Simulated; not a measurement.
According to PBEsol in a plane-wave PAW code, WC in the zinc blende structure (F-43m) relaxes to a = 4.661 Å. W has 4 nearest neighbours from 2.02 Å (tetrahedral); C has 4 nearest neighbours from 2.02 Å (tetrahedral). Its formation energy from the elements is 0.53 eV/atom, with no fitted shifts.

Electronic character: metallic (no gap). Gap from PBEsol with spin–orbit coupling: none (metallic).

An equation-of-state fit gives a bulk modulus of 279 GPa. The relaxed-ion elastic constants in GPa are C11 = 342, C12 = 248, C44 = 17.7. The elastic constants imply a Debye temperature near 209 K. The highest mode at Γ lies at 618 cm⁻¹.

The start of the workflow was typed in or built on a structure type; neither database checked (COD, Materials Project) lists it. It is not the phase usual at ambient conditions (space group No. 187). The cell was relaxed with PBEsol under the symmetry of its start; of distortions, only those at the zone centre were tested. No spin polarisation was allowed. Its formation energy is positive at this level, so the cell may be metastable or incomplete. As this level gives no gap, shear constants depend on the k-mesh and smearing (Fermi–Dirac, 0.1 eV here). As this level gives no gap, phonon frequencies hold no LO–TO term and depend on the k-mesh and smearing (Fermi–Dirac, 0.1 eV here). The references are the lowest solids computed at this level, not always the standard phases. Scalar-relativistic: spin–orbit coupling is off unless named, which matters more the heavier the elements.

Potentials: the earlier of the program's two PAW sets. The files were generated under PBE; for other functionals the program regenerates the frozen cores, and for LDA and PBEsol the local potential too.
